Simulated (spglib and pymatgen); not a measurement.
**Ti2Ga in P6₃/mmc**

Space group P6₃/mmc (No. 194); a = b = 4.5053 Å, c = 5.4508 Å, α = β = 90.00°, γ = 120.00°

```
atom  site  symmetry       x       y       z
----  ----  --------  ------  ------  ------
Ti      2d      -6m2  0.6667  0.3333  0.2500
Ti      2a      -3m.  0.0000  0.0000  0.0000
Ga      2c      -6m2  0.3333  0.6667  0.2500
```

Problem. Expand the sites to the full conventional cell.

Solution. 6 atoms, in fractional coordinates:

```
atom       x       y       z
----  ------  ------  ------
Ti    0.3333  0.6667  0.7500
Ti    0.6667  0.3333  0.2500
Ti    0.0000  0.0000  0.0000
Ti    0.0000  0.0000  0.5000
Ga    0.3333  0.6667  0.2500
Ga    0.6667  0.3333  0.7500
```

Structure: Materials Project mp-30671, relaxed with DFT. (spglib and pymatgen; tolerance 0.01 Å.)
